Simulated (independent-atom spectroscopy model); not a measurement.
Data sheet for Nb from an independent-atom model

Density 8.57 g/cm³ (nominal value); formula mass 92.9 g/mol; mass fractions Nb 100.0 %.

**Neutron scattering length density.** Computed from tabulated neutron scattering lengths and cross sections; absorption goes as the wavelength, and magnetic scattering is left out.

Wavelength 4 Å.

- Scattering length density: 3.92 × 10⁻⁶ Å⁻²
- Critical q: 0.0140 Å⁻¹
- Absorption coefficient: 0.142 cm⁻¹
- Incoherent coefficient: 0.000133 cm⁻¹
- N × coherent cross section (no crystal structure): 0.347 cm⁻¹
- 1/e length, absorption and incoherent: 70.3 mm
- X-ray scattering length density at Cu Kα (rₑNΣf₁, Henke): 64.0 × 10⁻⁶ Å⁻²

**Neutron scattering length density.** Computed from tabulated neutron scattering lengths and cross sections; absorption goes as the wavelength, and magnetic scattering is left out.

Wavelength 2.36 Å.

* Scattering length density: 3.92 × 10⁻⁶ Å⁻²
* Critical q: 0.0140 Å⁻¹
* Absorption coefficient: 0.0838 cm⁻¹
* Incoherent coefficient: 0.000133 cm⁻¹
* N × coherent cross section (no crystal structure): 0.347 cm⁻¹
* 1/e length, absorption and incoherent: 119 mm
* X-ray scattering length density at Cu Kα (rₑNΣf₁, Henke): 64.0 × 10⁻⁶ Å⁻²

**Neutron scattering length density.** Computed from tabulated neutron scattering lengths and cross sections; absorption goes as the wavelength, and magnetic scattering is left out.

Wavelength 10 Å.

| Item | Value |
| --- | --- |
| Scattering length density | 3.92 × 10⁻⁶ Å⁻² |
| Critical q | 0.0140 Å⁻¹ |
| Absorption coefficient | 0.355 cm⁻¹ |
| Incoherent coefficient | 0.000133 cm⁻¹ |
| N × coherent cross section (no crystal structure) | 0.347 cm⁻¹ |
| 1/e length, absorption and incoherent | 28.1 mm |
| X-ray scattering length density at Cu Kα (rₑNΣf₁, Henke) | 64.0 × 10⁻⁶ Å⁻² |
